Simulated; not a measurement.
KF (rock salt, Fm-3m) at seven volumes, the unnamed program at the LDA level (PAW), scaled uniformly. One row is withheld.

```tsv
V (Å³/atom)	P (GPa)	gap on the k-mesh (eV)
15.650	?	?
16.166	3.15	6.73
16.682	1.43	6.54
17.198	-0.01	6.36
17.714	-1.21	6.20
18.230	-2.21	6.04
18.746	-3.04	5.89
```

### Question
Fit the shown pressures and predict the withheld one.

### Answer
Third-order Birch–Murnaghan: P = (3/2)B₀(x^(7/2) − x^(5/2))[1 + (3/4)(B′ − 4)(x − 1)] with x = (V₀/V)^(2/3). Least squares on the six rows gives V₀ = 17.194 Å³/atom, B₀ = 43.74 GPa, B′ = 5.04. At V = 15.650, x = 1.0647 and P = 5.22 GPa. The run itself gave 5.21 GPa.

### Question
Do the same for the gap.

### Answer
A parabola in y = ln(V/V₀) gives E_g = 6.36 + (-5.7)y + (3)y² eV; at y = -0.0941 that is 6.93 eV. The run gave 6.92 eV.

The LDA relaxation kept the symmetry of its start.

Potentials: the earlier of the program's two PAW sets. The files were generated under PBE; for other functionals the program regenerates the frozen cores, and for LDA and PBEsol the local potential too.
